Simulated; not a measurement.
Gd:
```xyz
2
Lattice="3.6403 0.0000 0.0000 -1.8201 3.1526 0.0000 0.0000 0.0000 5.9079" Properties=species:S:1:pos:R:3 pbc="T T T"
Gd     0.0000     2.1017     4.4309
Gd     1.8201     1.0509     1.4770
```
Starting moments (μB, in the order of the atoms Gd Gd): 7.9 7.9.

Relaxed with r²SCAN. Special points in fractions of this cell's reciprocal vectors: Γ (0.000, 0.000, 0.000); M (0.500, 0.000, 0.000); K (0.333, 0.333, 0.000); A (0.000, 0.000, 0.500); L (0.500, 0.000, 0.500); H (0.333, 0.333, 0.500).

Question: List the band energies nearest the Fermi level at these points for r²SCAN (plane waves, PAW).

Answer: In eV from the Fermi level; about four levels below and three above (degenerate sets whole), none deeper than 8.9 eV; points with the same levels are listed once.

```
k                      below                above
---  -----------------------  -------------------
Γ ↑  -5.74 -5.74 -5.61 -3.00  0.38 1.14 1.15 1.15
M ↑  -2.77 -2.08 -1.59 -0.49       0.59 0.99 1.55
K ↑  -1.70 -1.70 -1.33 -0.54       0.29 0.29 2.09
A ↑    -4.15 -4.15 0.00 0.00  1.09 1.09 1.09 1.09
L ↑  -2.50 -2.50 -1.01 -1.01  1.12 1.12 2.43 2.43
H ↑  -0.68 -0.68 -0.61 -0.61  2.36 2.36 4.32 4.32
Γ ↓              -4.09 -1.10       1.11 1.13 1.20
M ↓        -1.03 -0.70 -0.59       1.12 1.19 1.28
K ↓              -0.75 -0.21  0.85 0.85 1.17 1.17
A ↓              -2.58 -2.58  1.00 1.00 1.24 1.24
L ↓              -1.37 -1.37  0.80 0.80 1.21 1.21
H ↓              -0.31 -0.31  0.25 0.25 1.26 1.26
```

Space group P6_3/mmc (hcp (Mg type)). The cell was relaxed with r²SCAN under the symmetry of its start. Magnetic state: ferromagnetic, chosen from 4 collinear starts compared on coarse meshes (ties went to the first, and starts can fall back to one state), not a proven ground state. Textbook magnetic order: ferromagnetic. The 4f shell is in the valence, and the state reached may lie above the lowest one. Other orbital occupations within this spin state were not tried. No Hubbard U is applied. Scalar-relativistic: spin–orbit coupling is off unless named, which matters more the heavier the elements.

Potentials: the earlier of the program's two PAW sets. The files were generated under PBE; for other functionals the program regenerates the frozen cores, and for LDA and PBEsol the local potential too.
